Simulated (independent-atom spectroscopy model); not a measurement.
Angle-resolved photoemission from 1.1 nm AlN on GaN

Simulated: angle-resolved photoelectron peak ratio of a uniform film on a substrate, with effective attenuation lengths from TPP-2M inelastic mean free paths (nominal band gaps) corrected for elastic scattering by the single-scattering albedo, Dirac-Hartree-Slater cross sections, magic-angle geometry in the dipole approximation. Angles are from the surface normal. Film AlN (3.11 g/cm³) on GaN (6.15 g/cm³), photon energy 1486.7 eV, peaks Al 2s (film) and Ga 2p3/2 (substrate).

Attenuation lengths: 2.79 nm for the film peak in the film, 0.935 nm for the substrate peak in the film and 0.707 nm in the substrate.

The ratio is R = R∞·[1 − exp(−d/(L_f cos θ))]/exp(−d/(L_s cos θ)), with L_f and L_s the first two lengths and R∞ = 0.1446 the ratio of the bulk signals, which holds the third.

```
emission angle (°)  film/substrate ratio
                 0                 0.153
                10                 0.157
                20                 0.173
                30                 0.206
                40                 0.270
                45                 0.326
                50                 0.413
                55                 0.559
```
